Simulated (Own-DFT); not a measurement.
# What a change of functional does to the pressure

Calculated results; nothing here was measured. They come from Own-DFT, an in-house plane-wave density functional program, since retired, whose code no person has reviewed. Each row is one single-point run on a periodic cell that was not relaxed, without spin or spin-orbit coupling.

Known limits, some of them of some rows only: a neutral cation vacancy leaves holes that likely carry spin, which these runs leave out; not probed for a lower state with spin; hafnium file: forces about 75 meV/angstrom off all-electron values; oxygen file: force components 24 meV/angstrom off all-electron in a glass; forces on such cells failed a check on a denser k mesh; forces on such cells moved up to 12 meV/angstrom on a denser k mesh; forces on such cells passed a denser k mesh, each cell not checked; stress not checked against mesh or cutoff.

Each cell was run twice at the same cutoff, k mesh and smearing, with PBE and with PBEsol, on PseudoDojo norm-conserving files made for PBE. Atoms were moved at random from their sites; u is the rms move along one axis. Files made for PBEsol would give a somewhat different change.

```
cell,atoms,volume (Å³/atom),u (Å),cutoff (hartree),P with PBE (GPa),P with PBEsol (GPa),change (GPa)
C40 NbSi2 with one Si vacancy (Nb12Si23),35,15.06,0.044,42,1.44,-2.13,-3.57
C40 NbSi2 with one Si vacancy (Nb12Si23),35,15.06,0.055,42,1.74,-1.84,-3.58
C40 NbSi2 with one Si vacancy (Nb12Si23),35,15.06,0.050,42,1.65,-1.92,-3.57
diamond-structure SiGe in clusters (Ge32Si32),64,21.31,0.030,42,2.99,0.70,-2.29
diamond-structure SiGe in clusters (Ge32Si32),64,21.31,0.064,42,3.86,1.57,-2.29
diamond-structure SiGe in clusters (Ge32Si32),64,21.31,0.031,42,2.98,0.70,-2.29
diamond-structure SiGeSn with randomly placed atoms (Ge44Si16Sn4),64,23.84,0.055,49,0.62,-1.80,-2.42
diamond-structure SiGeSn with randomly placed atoms (Ge44Si16Sn4),64,22.58,0.032,49,3.99,1.32,-2.67
diamond-structure SiGeSn with randomly placed atoms (Ge44Si16Sn4),64,22.58,0.076,49,5.11,2.44,-2.67
monoclinic HfO2 with one Hf vacancy (Hf31O64),95,11.65,0.077,72,8.30,1.95,-6.35
monoclinic HfO2 with one Hf vacancy (Hf31O64),95,11.65,0.076,72,9.14,2.78,-6.36
monoclinic HfO2 with one Hf vacancy (Hf31O64),95,11.65,0.081,72,10.08,?,?
```

## Worked reading

Mean change of pressure by composition, in GPa: Hf31O64, -6.35; Nb12Si23, -3.57; Ge11Si4Sn, -2.59; GeSi, -2.29. At a fixed cell PBEsol gives the lower pressure, because it favours a smaller volume than PBE. Here the change varies more between materials than between cells of one material.

## Withheld value

Question: what PBEsol pressure should the Hf31O64 cell with the blank give?

Adding the mean change of the cells with its composition, -6.35 GPa, to 10.08 gives 3.7 GPa. The calculation gave 3.73 GPa.
